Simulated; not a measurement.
Consider the following.

LiSiN:
```
LiSiN
1.0
    2.81596     0.00000     0.00000
   -1.40798     2.43869     0.00000
    0.00000     0.00000     9.22919
Li Si N
2 2 2
Cartesian
  0.00000   1.62580   2.49168
  1.40798   0.81290   7.10627
  0.00000   0.00000   0.13425
  0.00000   0.00000   4.74884
  0.00000   1.62580   5.59552
  1.40798   0.81290   0.98093
```

This is the PBEsol-relaxed structure. Tensor components refer to the Cartesian frame of this cell.

**Question.** All from PBEsol (plane waves, PAW), unless another level is named. Give the Hill bulk and shear moduli.

**Answer.** 104 and 75.4 GPa.

**Question.** Predict the elastic constants (relaxed ions, GPa).

**Answer.** C11 = 329, C12 = 59.7, C13 = 8.7, C33 = 178, C44 = 33.7.

**Question.** Give the piezoelectric stress constants (proper, relaxed ions, C/m²).

**Answer.** e15 = e24 = -0.10, e31 = e32 = 0.58, e33 = 0.04.

Space group P6_3mc. The start of the workflow was typed in or built on a structure type; neither database checked (COD, Materials Project) lists it. Its standing as an ambient phase is unchecked. The cell was relaxed with PBEsol under the symmetry of its start; whether a distortion lowers the energy is not shown. Signs of piezoelectric constants follow the polarity of the cell as given.

Potentials: the earlier of the program's two PAW sets. The files were generated under PBE; for other functionals the program regenerates the frozen cores, and for LDA and PBEsol the local potential too.
